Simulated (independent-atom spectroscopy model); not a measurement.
**X-ray reflectivity of Ru / Ga₂O₃ / Al₂O₃**

Simulated: specular X-ray reflectivity by Parratt recursion with Névot-Croce roughness and Henke factors; no beam divergence or background; θ is the grazing angle of incidence, not 2θ. Photon energy 17479.3 eV; layers from the top.

```
layer  density (g/cm³)  thickness (nm)  roughness of its top (nm)
   Ru            12.09            9.14                       0.27
Ga₂O₃              5.8            2.25                       0.32
Al₂O₃             3.95       substrate                       0.58
```

| θ (°) | log₁₀ R |
| --- | --- |
| 0.09 | -0.01 |
| 0.13 | -0.01 |
| 0.17 | -0.06 |
| 0.21 | -0.19 |
| 0.25 | -0.68 |
| 0.29 | -1.89 |
| 0.33 | -1.88 |
| 0.37 | -1.75 |
| 0.41 | -1.99 |
| 0.45 | -2.48 |
| 0.49 | -3.02 |
| 0.53 | -2.88 |
| 0.57 | -2.72 |
| 0.61 | -2.79 |
| 0.65 | -3.11 |
| 0.69 | -3.73 |
| 0.73 | -3.73 |
| 0.77 | -3.37 |
| 0.81 | -3.34 |
| 0.85 | -3.59 |
| 0.89 | -4.18 |
| 0.93 | -4.42 |
| 0.97 | -3.98 |
| 1.01 | -3.87 |
| 1.05 | -4.03 |
| 1.09 | -4.46 |
| 1.13 | -4.92 |
| 1.17 | -4.62 |
| 1.21 | -4.42 |
| 1.25 | -4.46 |
| 1.29 | -4.72 |
| 1.33 | -5.18 |
| 1.37 | -5.26 |
| 1.41 | -4.98 |
| 1.45 | -4.90 |
| 1.49 | -5.03 |
| 1.53 | -5.39 |
| 1.57 | -5.76 |
| 1.61 | -5.57 |
| 1.65 | -5.38 |
| 1.69 | -5.41 |
| 1.73 | -5.65 |
| 1.77 | -6.05 |
| 1.81 | -6.14 |
| 1.85 | -5.91 |
| 1.89 | -5.85 |
| 1.93 | -5.97 |
| 1.97 | -6.29 |
| 2.01 | -6.58 |
| 2.05 | -6.48 |
| 2.09 | -6.34 |
| 2.13 | -6.37 |
| 2.17 | -6.58 |
| 2.21 | -6.90 |
| 2.25 | -7.01 |
| 2.29 | -6.87 |
| 2.33 | -6.82 |
| 2.37 | -6.94 |
| 2.41 | -7.20 |
| 2.45 | -7.44 |

The reflectivity stays below one half from 0.25° on. Away from its ends the grid shows 10 minima deeper than 0.02 in log₁₀ R, and log₁₀ R is -7.4 at 2.45°.
